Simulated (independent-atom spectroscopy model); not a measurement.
## X-ray reflectivity of TiO₂ / GaAs

Simulated: specular X-ray reflectivity by Parratt recursion with Névot-Croce roughness and Henke factors; no beam divergence or background; θ is the grazing angle of incidence, not 2θ. Photon energy 10000 eV; layers from the top.

| layer | density (g/cm³) | thickness (nm) | roughness of its top (nm) |
| --- | --- | --- | --- |
| TiO₂ | 4.22 | 41.8 | 0.65 |
| GaAs | 5.32 | substrate | 0.73 |

(θ (°), log₁₀ R): (0.070, -0.01), (0.090, -0.01), (0.110, -0.02), (0.130, -0.02), (0.150, -0.03), (0.170, -0.03), (0.190, -0.04), (0.210, -0.06), (0.230, -0.13), (0.250, -0.51), (0.270, -1.04), (0.290, -1.11), (0.310, -1.45), (0.330, -1.55), (0.350, -1.64), (0.370, -1.89), (0.390, -1.99), (0.410, -2.02), (0.430, -2.20), (0.450, -2.36), (0.470, -2.37), (0.490, -2.43), (0.510, -2.62), (0.530, -2.71), (0.550, -2.70), (0.570, -2.79), (0.590, -2.96), (0.610, -3.02), (0.630, -3.01), (0.650, -3.10), (0.670, -3.26), (0.690, -3.31), (0.710, -3.29), (0.730, -3.38), (0.750, -3.53), (0.770, -3.58), (0.790, -3.56), (0.810, -3.64), (0.830, -3.78), (0.850, -3.84), (0.870, -3.82), (0.890, -3.88), (0.910, -4.02), (0.930, -4.08), (0.950, -4.07), (0.970, -4.12), (0.990, -4.25), (1.010, -4.33), (1.030, -4.31), (1.050, -4.35)

The reflectivity stays below one half from 0.25° on. Away from its ends the grid shows no minima deeper than 0.02 in log₁₀ R, and log₁₀ R is -4.3 at 1.05°.
